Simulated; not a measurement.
An input:

Input:
```yaml
crystal:
  lattice:
    - [-2.1757686677, 2.1757686677, 3.329812536]
    - [2.1757686677, -2.1757686677, 3.329812536]
    - [2.1757686677, 2.1757686677, -3.329812536]
  atoms:
    - { symbol: B, position: [0.25, 0.75, 0.5] }
    - { symbol: P, position: [0.0, 0.0, 0.0] }
    - { symbol: O, position: [0.2656056566, 0.3855072785, 0.3973198127] }
    - { symbol: O, position: [0.6144927215, 0.0118125342, 0.8800983781] }
    - { symbol: O, position: [0.9881874658, 0.8682858439, 0.6026801873] }
    - { symbol: O, position: [0.1317141561, 0.7343943434, 0.1199016219] }
kpoints:
  mp_grid: { grid: [9, 9, 9] }
  band_path:
    path:
      - [[0.0, 0.0, 0.0], [0.0, 0.0, 0.5], [0.25, 0.25, 0.25], [0.0, 0.5, 0.0], [0.0, 0.0, 0.0], [0.5, 0.5, -0.5], [0.3567396753, 0.6432603247, -0.3567396753]]  # Γ-X-P-N-Γ-M-S
      - [[-0.3567396753, 0.3567396753, 0.3567396753], [0.0, 0.0, 0.0]]  # S_0-Γ
      - [[0.0, 0.0, 0.5], [-0.2134793506, 0.2134793506, 0.5]]  # X-R
      - [[0.5, 0.5, -0.2134793506], [0.5, 0.5, -0.5]]  # G-M
      - [VBM, CBM]
    npoints: 12
hamiltonian:
  xc: r2scan
  pseudopotentials: { kind: paw }
scf:
  n_extra_bands: 12
  convergence: { dr2_threshold: 0.0000000001 }
  occupations: { method: fixed }
checkpoint: { write: static.run }
output:
  forces: true
  stress: true
  eigenvalues: true
  cutoff_correction: 700 eV
  dos:
    e_range: [-15.0, 12.0]
    de: 0.05
    nscf_kmesh: { grid: [14, 14, 14] }
    projected: { site_lists: { cell: [B, O, P] } }
```

Task: How many symmetry operations and irreducible k-points will the run report?

Result: 4 operations, 105 of 729 k-points.

Task: With a cutoff of 500 eV, how many plane waves at Γ?

Result: 1581.

It took very roughly 2.0 core-minutes on shared server cores.

Space group I-4. The first step of the workflow began from a Materials Project structure, measured or hypothetical; the Crystallography Open Database files this formula in space group No. 82, but the cells were not matched. Whether it is the stable phase at ambient conditions was not checked. The cell was relaxed with r²SCAN under the symmetry of its start; its stability against distortions is not shown here.

Potentials: the later of the program's two PAW sets.

The program is a plane-wave DFT code.
